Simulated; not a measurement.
The relaxed structure here is a generated cell of Pb: the first start was made by placing the elements on the sites of a structure type, and the end was not matched to a known phase here, so it may be hypothetical. Known forms of Pb include space group No. 225.

The end point of a relaxation of Pb. Space group P6₃/mmc (No. 194), AFLOW prototype A_hP4_194_ac (A3', as in La). Calculation: PBE (plane waves to 420 eV, PAW, scalar-relativistic).

```xyz
4
Lattice="3.5609 0.0000 0.0000 -1.7805 3.0839 0.0000 0.0000 0.0000 11.6376" Properties=species:S:1:pos:R:3 pbc="T T T"
Pb     0.0000     0.0000     0.0000
Pb     0.0000     0.0000     5.8188
Pb     0.0000     2.0559     2.9094
Pb     1.7805     1.0280     8.7282
```

- Volume per atom: 31.95 Å³
- Density: 10.77 g/cm³
- Shortest distances: Pb–Pb 3.56 Å
- k-mesh: 15×15×4

No spin polarisation in the result.

The run could not lose the symmetry of its start, so the end can be a saddle point.

All atoms sit on sites fixed by symmetry, so only the cell could relax.
